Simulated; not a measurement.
RhPb (CsCl type, Pm-3m), a = b = c = 3.323 Å, α = β = γ = 90.00°.

This is the PBEsol-relaxed structure.

All from the unnamed program at the PBEsol level (PAW), unless another level is named. Predict the highest zone-centre frequency.

3.53 THz.

And the bulk modulus (Birch–Murnaghan fit)?

136 GPa.

And the elastic constants (relaxed ions, GPa)?

C11 = 143, C12 = 133, C44 = 24.4.

A made-up cell: these elements were put on the sites of a structure type; neither database checked (COD, Materials Project) lists it. COD files the formula under space group No. 191, so this cell is another polymorph or a model. Its standing as an ambient phase is unchecked. The PBEsol relaxation kept the symmetry of its start; of distortions, only those at the zone centre were tested. The run is not spin-polarised. As this level gives no gap, shear constants depend on the k-mesh and smearing (Fermi–Dirac, 0.1 eV here). As this level gives no gap, phonon frequencies hold no LO–TO term and depend on the k-mesh and smearing (Fermi–Dirac, 0.1 eV here). Scalar-relativistic: spin–orbit coupling is off unless named, which matters more the heavier the elements.

Potentials: the earlier of the program's two PAW sets. The files were generated under PBE; for other functionals the program regenerates the frozen cores, and for LDA and PBEsol the local potential too.
